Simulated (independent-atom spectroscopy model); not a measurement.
Simulated for a thin foil from relativistic binary-encounter-Bethe cross sections with tabulated yields, Coster-Kronig feeding and branching; no absorption or detector response. Only a fixed set of main lines is modelled (Kα, Kβ; from Sc Lℓ, Lη, Lα, Lβ1-4,6,15, Lγ1-3; from Gd Mα and Mβ, which are rough), and Siegbahn partners within 80 eV are merged at their weighted mean. Lines under 0.5 % are left out. Conditions: 300 keV beam, spectrum up to 20 keV.

Q: Every element of the compound shows at least one peak. Which elements are present, and in what ratio?

```tsv
energy (keV)	relative intensity
1.037	1.7
1.068	0.64
1.188	34.5
1.219	14.6
1.291	1.9
1.482	1.5
1.542	0.55
1.694	36.2
1.752	15.5
1.823	2.1
2.622	100.0
2.816	8.1
9.876	31.0
10.980	4.4
13.375	24.4
14.958	3.8
```

In this model the signal per atom, relative to the largest, is 0.953 for the peak at 1.188, 1.00 for the peak at 1.694, 0.920 for the peak at 2.622.

A: RbGeCl₃. Assignments: 1.037 Ge Lℓ, 1.068 Ge Lη, 1.188 Ge Lα1,2, 1.219 Ge Lβ1, 1.291 Ge Lβ3,4, 1.482 Rb Lℓ, 1.542 Rb Lη, 1.694 Rb Lα1,2, 1.752 Rb Lβ1, 1.823 Rb Lβ3,4, 2.622 Cl Kα1,2, 2.816 Cl Kβ1,3, 9.876 Ge Kα1,2, 10.980 Ge Kβ1,3, 13.375 Rb Kα1,2, 14.958 Rb Kβ1,3. Intensity over signal per atom gives Ge 34.5/0.953 ≈ 36, Rb 36.2/1.00 ≈ 36, Cl 100.0/0.920 ≈ 110, in the ratio 1 : 1 : 3.
